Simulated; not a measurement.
A starting guess for CdTe:

```xyz
2
Lattice="0.0000 2.9678 2.9678 2.9678 0.0000 2.9678 2.9678 2.9678 0.0000" Properties=species:S:1:pos:R:3 pbc="T T T"
Te     0.0000     0.0000     0.0000
Cd     2.9678     2.9678     2.9678
```

What pressure does DFT-r²SCAN with PAW potentials find here?

4.7 GPa.

Cell and atoms are relaxed under the start's symmetry. What changes?

The volume grows by 7.7 % and the energy changes by -28 meV/atom; space group Fm-3m. Structure at the end of this first relaxation, on a coarse k-mesh:
```xyz
2
Lattice="0.0000 3.0422 3.0422 3.0422 0.0000 3.0422 3.0422 3.0422 0.0000" Properties=species:S:1:pos:R:3 pbc="T T T"
Te     0.0000     0.0000     0.0000
Cd     3.0422     3.0422     3.0422
```

This is a known high-pressure phase of the composition, computed here at zero pressure and temperature. The cell was relaxed with r²SCAN under the symmetry of its start; whether a distortion lowers the energy is not shown. Spin–orbit coupling is left out wherever it is not named.

Potentials: the later of the program's two PAW sets.
